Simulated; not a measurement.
Y (hcp (Mg type)), relaxed and computed with several functionals (plane waves, PAW).

```tsv
functional	a (Å)	c (Å)	V (Å³/atom)
PBE	(withheld)	(withheld)	(withheld)
r²SCAN	3.686	5.693	33.50
PBEsol	3.600	5.579	31.30
LDA	3.543	5.505	29.93
```

Question: Some entries are withheld; supply them.

Answer: 
- PBE, a (Å): 3.658
- PBE, c (Å): 5.680
- PBE, V (Å³/atom): 32.91

All cells were relaxed under the symmetry of their starts (and spin orders); stability against distortions was not tested throughout. Rows with no word on spin ran without spin polarisation. Scalar-relativistic: spin–orbit coupling is off unless named, which matters more the heavier the elements.

Potentials: the earlier of the program's two PAW sets. The files were generated under PBE; for other functionals the program regenerates the frozen cores, and for LDA and PBEsol the local potential too.

The program is a plane-wave DFT code.
